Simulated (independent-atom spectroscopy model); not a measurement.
Angle-resolved photoemission from 0.5 nm Bi₂Se₃ on MgO

Simulated: angle-resolved photoelectron peak ratio of a uniform film on a substrate, with effective attenuation lengths from TPP-2M inelastic mean free paths (nominal band gaps) corrected for elastic scattering by the single-scattering albedo, Dirac-Hartree-Slater cross sections, magic-angle geometry in the dipole approximation. Angles are from the surface normal. Film Bi₂Se₃ (6.73 g/cm³) on MgO (3.58 g/cm³), photon energy 9251.7 eV, peaks Bi 3p3/2 (film) and Mg 1s (substrate).

Attenuation lengths: 8.40 nm for the film peak in the film, 10.7 nm for the substrate peak in the film and 12.8 nm in the substrate.

The ratio is R = R∞·[1 − exp(−d/(L_f cos θ))]/exp(−d/(L_s cos θ)), with L_f and L_s the first two lengths and R∞ = 1.970 the ratio of the bulk signals, which holds the third.

```
emission angle (°)  film/substrate ratio
                 0                 0.119
                10                 0.121
                20                 0.127
                30                 0.138
                40                 0.157
                45                 0.170
                50                 0.187
                55                 0.211
```
